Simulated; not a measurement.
**PbTe (rock salt): energy against volume**

PbTe (rock salt)

```cif
data_Pb4Te4
_chemical_formula_sum 'Te4 Pb4'
_space_group_name_H-M_alt 'Fm-3m'
_space_group_IT_number 225
_space_group_name_Hall '-F 4 2 3'
_cell_length_a 6.48972
_cell_length_b 6.48972
_cell_length_c 6.48972
_cell_angle_alpha 90.000
_cell_angle_beta 90.000
_cell_angle_gamma 90.000
loop_
_atom_site_label
_atom_site_type_symbol
_atom_site_symmetry_multiplicity
_atom_site_Wyckoff_symbol
_atom_site_fract_x
_atom_site_fract_y
_atom_site_fract_z
_atom_site_occupancy
Te1 Te 4 b 0.50000 0.50000 0.50000 1
Pb1 Pb 4 a 0.00000 0.00000 0.00000 1
```

E(V) scan at fixed shape, V₀ the volume above. The scan was run in an orthorhombic 8-atom cell of the same crystal (12.98 × 4.59 × 4.59 Å at V₀), in which the atoms may relax away from their rock-salt sites within Pnma symmetry.

Computed with r2SCAN+rVV10 (plane waves to 500 eV, PAW, scalar-relativistic). k mesh 3×7×7 (Γ-centred, for the orthorhombic cell), Fermi-Dirac smearing 0.05 eV. The energy includes the smearing's −TS. Stress and pressure are positive under compression. The relaxing atoms change the space group within the scan (Pnma at V/V₀ = 1.100), so nothing is fitted. PbTe was relaxed with its symmetry unable to fall. Spin-orbit coupling is left out, though Pb and Te are heavy. The relaxation of PbTe began in Pnma and ended in rock salt (Fm-3m). ΔE is measured from the relaxed starting cell.

| V/V₀ | ΔE (kJ/mol of atoms) | P (GPa) |
|---|---|---|
| 0.900 | 5.57 | 5.96 |
| 0.917 | 3.74 | 4.72 |
| 0.933 | 2.32 | 3.60 |
| 0.950 | 1.26 | 2.57 |
| 0.967 | 0.54 | 1.64 |
| 0.983 | 0.13 | 0.78 |
| 1.000 | 0.00 | 0.00 |
| 1.017 | 0.12 | -0.71 |
| 1.033 | 0.48 | -1.36 |
| 1.050 | 1.05 | -1.96 |
| 1.067 | 1.82 | -2.50 |
| 1.083 | 2.76 | -3.00 |
| 1.100 | 3.81 | -3.17 |

Summary:

Pressure at the smallest volume: 5.96 GPa
Energy cost of the largest compression: 57.7 meV/atom
Energy cost of the largest expansion: 39.5 meV/atom

(Under strain, the slope of the energy per volume gives the stress and its curvature an elastic modulus.)
